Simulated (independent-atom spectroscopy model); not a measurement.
# X-ray fluorescence of WI₂O₂

Material: WI₂O₂, density 6.41 g/cm³ (from a cell in the Crystallography Open Database). Calculated with the Sherman equation for a thick sample under monochromatic light: primary fluorescence only, ideal detector. Only a fixed set of main lines is modelled (Kα, Kβ; from Sc Lℓ, Lη, Lα, Lβ1-4,6,15, Lγ1-3; from Gd Mα and Mβ, which are rough), and Siegbahn partners within 80 eV are merged at their weighted mean. Lines under 1 keV or 0.3 % are left out.

Conditions: 40 keV photons, incidence 90°, take-off 30° from the surface.

```
energy (keV)  assignment  relative intensity  depth (μm)
       3.936     I Lα1,2                0.38         1.3
       8.391     W Lα1,2                0.78         3.8
       9.672       W Lβ1                0.78         5.4
      28.317       I Kα2                52.9          33
      28.612       I Kα1               100.0          33
      32.276     I Kβ1,3                35.1          41
      33.047       I Kβ2                 7.3          42
```

The depth is the 1/e sampling depth of each line in this geometry.

No peak is listed for O: its lines are not excited, lie outside the range or fall under the cut.
